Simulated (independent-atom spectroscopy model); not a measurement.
**X-ray reflectivity of MoS₂ / Bi₂Se₃ / CuO / InP**

Model calculation of the specular X-ray reflectivity by Parratt recursion with Névot-Croce roughness and Henke factors; no beam divergence or background; θ is the grazing angle of incidence, not 2θ. Photon energy 8047.8 eV; layers from the top.

| layer | density (g/cm³) | thickness (nm) | roughness of its top (nm) |
| --- | --- | --- | --- |
| MoS₂ | 5 | 8.37 | 0.14 |
| Bi₂Se₃ | 5.85 | 1.78 | 0.59 |
| CuO | 5.8 | 6.71 | 0.1 |
| InP | 4.81 | substrate | 0.39 |

| θ (°) | log₁₀ R |
| --- | --- |
| 0.1 | -0.02 |
| 0.15 | -0.02 |
| 0.2 | -0.04 |
| 0.25 | -0.06 |
| 0.3 | -0.14 |
| 0.35 | -0.74 |
| 0.4 | -1.61 |
| 0.45 | -1.46 |
| 0.5 | -1.57 |
| 0.55 | -1.95 |
| 0.6 | -2.42 |
| 0.65 | -2.49 |
| 0.7 | -2.45 |
| 0.75 | -2.59 |
| 0.8 | -2.82 |
| 0.85 | -2.92 |
| 0.9 | -2.88 |
| 0.95 | -2.92 |
| 1 | -3.14 |
| 1.05 | -3.50 |
| 1.1 | -3.64 |
| 1.15 | -3.46 |
| 1.2 | -3.37 |
| 1.25 | -3.45 |
| 1.3 | -3.64 |
| 1.35 | -3.78 |
| 1.4 | -3.80 |
| 1.45 | -3.83 |
| 1.5 | -3.99 |
| 1.55 | -4.20 |
| 1.6 | -4.21 |
| 1.65 | -4.05 |
| 1.7 | -3.98 |
| 1.75 | -4.05 |
| 1.8 | -4.24 |
| 1.85 | -4.46 |
| 1.9 | -4.51 |
| 1.95 | -4.47 |
| 2 | -4.48 |
| 2.05 | -4.56 |

The reflectivity stays below one half from 0.35° on. Away from its ends the grid shows 6 minima deeper than 0.02 in log₁₀ R, and log₁₀ R is -4.6 at 2.05°.
